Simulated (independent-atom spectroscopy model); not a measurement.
# X-ray fluorescence of SmBe₁₃

Material: SmBe₁₃, density 3.272 g/cm³ (from a DFT-relaxed cell). Calculated with the Sherman equation for a thick sample under monochromatic light: primary fluorescence only, ideal detector. Only a fixed set of main lines is modelled (Kα, Kβ; from Sc Lℓ, Lη, Lα, Lβ1-4,6,15, Lγ1-3; from Gd Mα and Mβ, which are rough), and Siegbahn partners within 80 eV are merged at their weighted mean. Lines under 1 keV or 0.3 % are left out.

Conditions: 59.54 keV photons, incidence 45°, take-off 45° from the surface.

```csv
energy (keV),assignment,relative intensity,depth (μm)
5.633,"Sm Lα1,2",1.1,15
6.206,Sm Lβ1,0.74,19
39.522,Sm Kα2,54.5,210
40.118,Sm Kα1,100.0,220
45.294,Sm Kβ3,11.6,240
45.414,Sm Kβ1,22.4,240
46.581,Sm Kβ2,7.7,240
```

The depth is the 1/e sampling depth of each line in this geometry.

No peak is listed for Be: its lines are not excited, lie outside the range or fall under the cut.
